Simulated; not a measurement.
Theory: DFT PBE, scalar-relativistic, plane waves, PAW. All cells share a 420 eV cutoff and Γ-centred k meshes spaced at most about 0.3 Å⁻¹ (about 0.25 or finer for metals, 2π included). No spin polarisation.

All energies are static (0 K, no zero-point motion).

Two forms of Cu₂Ni were relaxed alike.

A.

```
Cu Ni
1.0
     2.52445    0.00000    0.00000
    -1.26223    2.18624    0.00000
     0.00000    0.00000   12.53680
Cu Ni
4 2
Direct
  0.33333 0.66667 0.58475
  0.66667 0.33333 0.08475
  0.33333 0.66667 0.91525
  0.66667 0.33333 0.41525
  0.33333 0.66667 0.25000
  0.66667 0.33333 0.75000
```

B.

```
Cu Ni
1.0
     4.37824    0.00000    0.00000
    -2.18912    3.79166    0.00000
     0.00000    0.00000    4.17164
Cu Ni
4 2
Direct
  0.00000 0.00000 0.00000
  0.00000 0.33757 0.50000
  0.66243 0.66243 0.50000
  0.33757 0.00000 0.50000
  0.66667 0.33333 0.00000
  0.33333 0.66667 0.00000
```

Question: Which arrangement of the elements on these sites is preferred, and by what margin?

Answer: They are level within the accuracy (5 meV/atom apart, with A the lower in these runs). The two share one framework of sites and differ in which element sits where. A has the 2H molybdenite type, space group P6_3/mmc (No. 194), 11.5 Å³/atom and no gap on its mesh; B has Cu and Ni ordered on hcp sites, space group P-62m (No. 189), 11.5 Å³/atom and no gap. Counting all near atoms (those within 1.25 times the shortest distance at each site), A and B both have Cu 12, Ni 12. In A, Cu has 9 Cu at 2.52–2.58 Å and 3 Ni at 2.53 Å; Ni has 6 Ni at 2.52 Å and 6 Cu at 2.53 Å. In B, Cu on a site of symmetry -62m is surrounded by 6 Ni at 2.53 Å and 6 Cu at 2.56 Å; Cu on a site of symmetry m2m has 8 Cu at 2.51–2.56 Å and 4 Ni at 2.54 Å; Ni has 3 Ni at 2.53 Å and 9 Cu at 2.53–2.54 Å. Both come from invented guesses. Shaken at random and relaxed again, B came back. Checks on B: no imaginary mode on a 2×2×2 q mesh.

The k mesh leaves some 4 meV/atom of noise in the energy of each metallic cell. A magnetic state wasn't ruled out in cells without spin, among them P6_3/mmc. Cells without such a test can be saddle points.
